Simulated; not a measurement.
A starting guess for Ce:

```xyz
2
Lattice="0.0000 3.5334 3.5334 3.5334 0.0000 3.5334 3.5334 3.5334 0.0000" Properties=species:S:1:pos:R:3 pbc="T T T"
Ce     1.7667     1.7667     1.7667
Ce     0.0000     0.0000     0.0000
```
Starting moments (μB, in the order of the atoms Ce Ce): 1.0 1.0.

### Question
What pressure does PBE in a plane-wave PAW code find here?

### Answer
-6.6 GPa.

### Question
Cell and atoms are relaxed under the start's symmetry. What changes?

### Answer
The volume shrinks by 31.3 % and the energy changes by -531 meV/atom; space group Fd-3m. Structure at the end of this first relaxation, on a coarse k-mesh:
```xyz
2
Lattice="0.0000 3.1182 3.1182 3.1182 0.0000 3.1182 3.1182 3.1182 0.0000" Properties=species:S:1:pos:R:3 pbc="T T T"
Ce     1.5591     1.5591     1.5591
Ce     0.0000     0.0000     0.0000
```

A made-up cell: these elements were put on the sites of a structure type; neither database checked (COD, Materials Project) lists it. It is not the phase usual at ambient conditions (space group No. 225). The PBE relaxation kept the symmetry of its start; its stability against distortions is not shown here. The runs shown start from the moments given; the last run of the workflow is ferromagnetic, chosen from 4 collinear starts compared on coarse meshes (ties went to the first, and starts can fall back to one state), not a proven ground state. Caveat: open 4f shells can settle in a state that is not the lowest. No Hubbard U is applied. Scalar-relativistic: spin–orbit coupling is off unless named, which matters more the heavier the elements.

Potentials: the later of the program's two PAW sets.
